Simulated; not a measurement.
A starting guess for GaIr:

```xyz
2
Lattice="2.6847 0.0000 0.0000 0.0000 2.6847 0.0000 0.0000 0.0000 3.5189" Properties=species:S:1:pos:R:3 pbc="T T T"
Ga     1.3424     1.3424     1.7595
Ir     0.0000     0.0000     0.0000
```

Q: What pressure does plane-wave PAW r²SCAN find here?

A: 31.3 GPa.

Q: Cell and atoms are relaxed under the start's symmetry. What changes?

A: The volume grows by 9.3 % and the energy changes by -211 meV/atom; space group P4/mmm. Structure at the end of this first relaxation, on a coarse k-mesh:
```xyz
2
Lattice="2.9762 0.0000 0.0000 0.0000 2.9762 0.0000 0.0000 0.0000 3.1287" Properties=species:S:1:pos:R:3 pbc="T T T"
Ga     1.4881     1.4881     1.5644
Ir     0.0000     0.0000     0.0000
```

The cell is a constructed one: a structure type filled with these elements; the Crystallography Open Database files this formula in space group No. 221, but the cells were not matched. Whether it is the stable phase at ambient conditions was not checked. The cell lies within 0.15 Å of space group Pm-3m (CsCl type), but its stresses are relaxed to below 0.05 GPa along both axes, so the tetragonal distortion is not just an unfinished relaxation. Whether it lasts on a denser k-mesh, and whether the cubic cell lies lower in energy, was not checked. Symmetry was held in the r²SCAN relaxation; whether a distortion lowers the energy is not shown. No spin polarisation was allowed. Spin–orbit coupling is left out wherever it is not named.

Potentials: the earlier of the program's two PAW sets. The files were generated under PBE; for other functionals the program regenerates the frozen cores, and for LDA and PBEsol the local potential too.
